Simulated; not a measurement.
Input:

Input:
```yaml
crystal:
  lattice:
    - [3.3294692707, 0.0, 0.0]
    - [-1.6647346354, 2.8834049696, 0.0]
    - [0.0, 0.0, 5.1892893624]
  atoms:
    - { symbol: Sc, position: [0.3333333333, 0.6666666667, 0.75] }
    - { symbol: Sc, position: [0.6666666667, 0.3333333333, 0.25] }
kpoints:
  mp_grid: { grid: [14, 14, 8] }
hamiltonian:
  xc: r2scan
  pseudopotentials: { kind: paw }
scf:
  occupations: { method: gaussian, width: 0.1 }
relax:
  f_tol: 0.01
  max_steps: 60
  cell: { stress_tol: 0.008 }
output: { eigenvalues: true }
```

Output (shortened):

```
Pseudopotential: Sc, paw, valence charge 11
Functional definition: r2SCAN
Crystal: 2 atoms, lattice volume = 49.818 Å³
Basis set: ecut = 500 eV, 1243 PW (Γ), exchange–correlation on 100×100×160 points (64 copies of the dense FFT grid, shifted against one another)
Bands: 15, of which v1, the nominal top of the filled ones, is band 11 counted from 1 (10 counted from 0)
Symmetry: 24 space group operations
Space group: P63/mmc (ITA 194), of the structure as read, at distance tolerance 3.7e-5 Å
k-points: 120 of 1568
SCF iter   1: F=—  HF=-4281.125993 eV  |F-HF|=—  |Δ(HF+E_count)|=         —  Δρ=1.10e-2  dr2=6.13e-2  dr2_τ=5.01e-3  ethr=1.77e-3  ⟨swp⟩=3.1  Hψ=7715  notcnv=0
preconditioner: auto → none
SCF iter   2: F=—  HF=-4281.154473 eV  |F-HF|=—  |Δ(HF+E_count)|=   2.85e-2  Δρ=4.90e-3  dr2=1.41e-2  dr2_τ=3.92e-4  ethr=2.79e-4  ⟨swp⟩=3.0  Hψ=4332  notcnv=0  defer=13
SCF iter   3: F=—  HF=-4281.151696 eV  |F-HF|=—  |Δ(HF+E_count)|=   2.78e-3  Δρ=7.24e-4  dr2=1.44e-4  dr2_τ=4.56e-5  ethr=6.39e-5  ⟨swp⟩=2.8  Hψ=3404  notcnv=0  defer=13
SCF iter   4: F=—  HF=-4281.151870 eV  |F-HF|=—  |Δ(HF+E_count)|=   1.74e-4  Δρ=1.75e-4  dr2=8.07e-6  dr2_τ=7.79e-7  ethr=6.53e-7  ⟨swp⟩=2.3  Hψ=2992  notcnv=0  defer=13
SCF iter   5: F=—  HF=-4281.151881 eV  |F-HF|=—  |Δ(HF+E_count)|=   1.07e-5  Δρ=3.07e-5  dr2=1.96e-7  dr2_τ=2.78e-8  ethr=3.67e-8  ⟨swp⟩=3.0  Hψ=2944  notcnv=0  defer=13
SCF iter   6: F=-4281.151881 eV  HF=-4281.151881 eV  |F-HF|=4.98e-9  |Δ(HF+E_count)|=   3.37e-7  Δρ=3.75e-6  dr2=6.90e-9  dr2_τ=4.52e-10  ethr=4.55e-10  ⟨swp⟩=4.7  Hψ=5980  notcnv=0
SCF 1 converged in 6 iterations: F = -4281.151881 eV  dr2 = 6.90e-9
relax step   1: F+E_penalty+E_count = -4281.15188122 eV  Δ(F+E_penalty+E_count) = +0.000e0 eV  max|allowed force component| = 1.064e-16 eV/Å  Δτ_max = 0.0000 Å  P = +0.005 GPa  Ω = 49.818 Å³  (6 SCF iters, dr2 threshold 1.00e-7 eV, accepted)
Crystal: 2 atoms, lattice volume = 49.824 Å³
iter 1 solved again at ethr=5.79e-10 eV; its pass at ethr=3.10e-3 eV (dr2=1.27e-7 eV) is discarded
SCF iter   1: F=—  HF=-4281.151876 eV  |F-HF|=—  |Δ(HF+E_count)|=         —  Δρ=2.01e-5  dr2=1.61e-7  dr2_τ=2.37e-6  ethr=5.79e-10  ⟨swp⟩=3.3  Hψ=13145  notcnv=0
preconditioner: auto → none
SCF iter   2: F=—  HF=-4281.151881 eV  |F-HF|=—  |Δ(HF+E_count)|=   4.31e-6  Δρ=8.68e-6  dr2=4.82e-8  dr2_τ=3.35e-9  ethr=5.79e-10  ⟨swp⟩=2.0  Hψ=3168  notcnv=0
SCF iter   3: F=—  HF=-4281.151881 eV  |F-HF|=—  |Δ(HF+E_count)|=   5.69e-9  Δρ=5.36e-6  dr2=1.70e-8  dr2_τ=2.90e-10  ethr=2.19e-10  ⟨swp⟩=1.0  Hψ=1801  notcnv=0
SCF iter   4: F=-4281.151881 eV  HF=-4281.151881 eV  |F-HF|=1.79e-10  |Δ(HF+E_count)|=   6.65e-9  Δρ=1.10e-6  dr2=7.06e-10  dr2_τ=2.38e-11  ethr=1.26e-11  ⟨swp⟩=2.2  Hψ=6488  notcnv=0
SCF 2 converged in 4 iterations: F = -4281.151881 eV  dr2 = 7.06e-10
relax step   2: F+E_penalty+E_count = -4281.15188057 eV  Δ(F+E_penalty+E_count) = +6.480e-7 eV  max|allowed force component| = 5.898e-17 eV/Å  Δτ_max = 0.0000 Å  P = +0.001 GPa  Ω = 49.824 Å³  energy of the carried Pulay correction = -3.217e-6 eV  (4 SCF …
Crystal: 2 atoms, lattice volume = 49.824 Å³
iter 1 solved again at ethr=6.62e-10 eV; its pass at ethr=3.10e-3 eV (dr2=1.46e-7 eV) is discarded
SCF iter   1: F=—  HF=-4281.151885 eV  |F-HF|=—  |Δ(HF+E_count)|=         —  Δρ=1.58e-6  dr2=7.45e-10  dr2_τ=6.87e-10  ethr=6.62e-10  ⟨swp⟩=3.2  Hψ=13203  notcnv=0
preconditioner: auto → none
SCF iter   2: F=—  HF=-4281.151885 eV  |F-HF|=—  |Δ(HF+E_count)|=  1.78e-10  Δρ=7.27e-7  dr2=1.10e-10  dr2_τ=4.27e-11  ethr=3.39e-12  ⟨swp⟩=2.5  Hψ=2661  notcnv=0
SCF iter   3: F=—  HF=-4281.151885 eV  |F-HF|=—  |Δ(HF+E_count)|=  5.00e-11  Δρ=1.95e-7  dr2=7.96e-12  dr2_τ=3.38e-12  ethr=4.99e-13 (applied; sched 1.00e-12)  ⟨swp⟩=2.4  Hψ=2703  notcnv=0
SCF iter   4: F=-4281.151885 eV  HF=-4281.151885 eV  |F-HF|=0.00e0  |Δ(HF+E_count)|=    0.00e0  Δρ=4.01e-8  dr2=1.38e-13  dr2_τ=9.93e-14  ethr=1.00e-12  ⟨swp⟩=2.1  Hψ=6774  notcnv=0
SCF 3 converged in 4 iterations: F = -4281.151885 eV  dr2 = 1.38e-13
relax step   3: F+E_penalty+E_count = -4281.15188490 eV  Δ(F+E_penalty+E_count) = -4.331e-6 eV  max|allowed force component| = 5.898e-17 eV/Å  Δτ_max = 0.0000 Å  P = +0.001 GPa  Ω = 49.824 Å³  stress off target by 5.65e-3 GPa  SCF on the basis re-selected at …
basis re-selected at this cell: Δ(F+E_penalty+E_count) = -4.331e-6 eV, ΔP = +0.000 GPa vs the last step
the relaxation is at rest under the 24 symmetry operations that the run kept from its start: a minimum is not shown …
SCF converged after 4 iterations
Stability not checked: this state was not tested for a lower state beside it, because too few of the mixer's solves of this state at the end of the SCF gave a …
Free energy (F): -4281.151885 eV
Harris-Foulkes:  -4281.151885 eV  (|F-HF|=0.00e0)
Internal energy: -4281.131545 eV  (E = F + TS)
E sigma→0 (E₀):  -4281.141715 eV
Entropy (-TS):   -0.020340 eV (-10.170 meV/atom)
Fermi energy:    9.159125 eV
--- Per-component energies (eV) ---
  E_band       = -362.891079
  E_kinetic    = 519.814097
  E_local      = -1688.072829  (includes V_loc(G=0)·N_el)
  E_nonlocal   = 163.585761
  E_hartree    = 573.945029
  E_xc         = -199.629648
  E_vxc        = -282.138938  (∫ρ·V_xc dr)
  E_paw        = -1927.797554  (= ΣΔE_a)
  E_vpaw       = -242.577212  (= ΣTr[D̂ρ^β])
  E_aug_tail   = 0.000010  (compensation charges beyond the density's cutoff)
  E_vtau       = 18.607971  (kinetic-family band-sum trace: ∫τ·v_τ [+ j·A + Jᵃ·Aᵃ] dr)
  E_ewald      = -1722.499427
  E_core_change = -0.476984  (= ΣΔE_core)
  E_smearing   = -0.020340  (= −TS)
  E_closure    = 0.000000  (closes the sum)
  Σ components = -4281.151885   (vs F -4281.151885, Δ=0.00e0)
  [band-id]    e_kinetic+e_local+e_nonlocal+2·e_hartree+e_vxc+e_vpaw+e_augmentation_tail+e_vtau = -362.891082   (vs E_band -362.891079, Δ=-3.06e-6)
--- Forces (eV/Å), atoms counted from 1 ---
  atom   1  Sc     0.00000000     0.00000000     0.00000000
  atom   2  Sc     0.00000000     0.00000000     0.00000000
  max |Σ_I F_I| component: 1.85e-17 eV/Å
--- Stress (GPa, compression-positive) ---
       -0.001905       0.000000       0.000000
        0.000000      -0.001905       0.000000
        0.000000       0.000000       0.005655
  P = ⅓ Tr σ = 0.0006 GPa (0.006 kbar)
--- Band table (eV; the first three rows and the last of 120) ---
  k-point 0: bands = ["-42.4221", "-42.3523", "-20.2568", "-19.9106", "-19.9106", "-19.8459", "-19.8459", "-19.8244", "3.6941", "7.4878", "9.5906", "10.9478", "10.9478", "11.2174", "11.4221"]
  k-point 1: bands = ["-42.4195", "-42.3550", "-20.2409", "-19.9082", "-19.9082", "-19.8484", "-19.8484", "-19.8415", "3.8039", "7.2969", "9.5996", "10.8936", "10.8936", "11.1405", "11.3532"]
  k-point 2: bands = ["-42.4119", "-42.3626", "-20.1954", "-19.9012", "-19.9012", "-19.8898", "-19.8554", "-19.8554", "4.1262", "6.7685", "9.6947", "10.8168", "10.8168", "10.9234", "11.1893"]
  k-point 119: bands = ["-42.3514", "-42.3514", "-20.1668", "-20.1668", "-20.0503", "-20.0503", "-19.8948", "-19.8948", "8.5861", "8.5861", "9.2170", "9.2170", "9.4067", "9.4067", "11.7733"]
--- Relaxed structure (2 steps of the walk, 2 accepted, 1 SCFs on fresh bases) ---
  F+E_penalty+E_count = -4281.15188490 eV   max|allowed force component| = 5.898e-17 eV/Å   (the final SCF, on the basis selected at the relaxed cell)
  cell:  # Å, volume = 49.8237 Å³
    - [3.3290576682476885, 2.8864028302968977e-11, 0.0]
    - [-1.6645288341488411, 2.8830485113514546, 0.0]
    - [0.0, 0.0, 5.191138634562893]
  atoms:
    - { symbol: Sc, position: [0.33333333333333337, 0.6666666666666667, 0.75] }
    - { symbol: Sc, position: [0.6666666666666666, 0.3333333333333333, 0.25] }
```

Cost: about 25 core-seconds (a rough figure) on shared cores.

Space group P6_3/mmc (hcp (Mg type)). Symmetry was held in the r²SCAN relaxation. The run is not spin-polarised.

Potentials: the later of the program's two PAW sets.

The program is a plane-wave DFT code.
